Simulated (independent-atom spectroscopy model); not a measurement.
# Electron backscattering and penetration of Nd₅Si₃

Material: Nd₅Si₃, density 6.275 g/cm³ (from a DFT-relaxed cell). Monte Carlo simulation with 6000 electron tracks, free-atom Dirac elastic cross sections and the Joy-Luo stopping power; no straggling, secondaries or channelling.

Input settings:

```yaml
task: "sem"
elements: ["Nd", "Si"]
counts: [5, 3]
density: 6.275   # g/cm^3
beam_energy: [10, 15, 50]   # keV
tilt: 45   # deg
```

Beam tilt 45° from the normal.

```
beam (keV)  backscatter coefficient  mean exit energy / beam energy  depth holding 99 % of tracks (nm)  median deposition depth (nm)  radius holding 90 % of exits (nm)
        10                     0.50                            0.77                                470                           130                                260
        15                     0.50                            0.77                                900                           250                                520
        50                     0.53                            0.79                               6300                          1800                               3500
```

Run: 1.7 s of CPU time on 1 thread of Intel(R) Xeon(R) Processor @ 2.60GHz (shared host), peak memory 0.87 GiB.
